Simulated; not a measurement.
Here is the system:

BeS (rock salt, Fm-3m), a = 4.5896 Å, b = 4.5896 Å, c = 4.5896 Å, α = 90.00°, β = 90.00°, γ = 90.00°; the cell used has 2 atoms.

This is the PBEsol-relaxed structure.

### Question
All from the unnamed program at the PBEsol level (PAW), unless another level is named. Give the Debye temperature from the elastic constants.

### Answer
816 K.

### Question
Next, the elastic constants (relaxed ions, GPa)?

### Answer
C11 = 197, C12 = 72.3, C44 = 119.

The start of the workflow was typed in or built on a structure type; neither database checked (COD, Materials Project) lists it. COD files the formula under space group No. 216, so this cell is another polymorph or a model. Whether it is the stable phase at ambient conditions was not checked. The cell was relaxed with PBEsol under the symmetry of its start. At this level the phase is dynamically unstable (imaginary phonons).

Potentials: the earlier of the program's two PAW sets. The files were generated under PBE; for other functionals the program regenerates the frozen cores, and for LDA and PBEsol the local potential too.
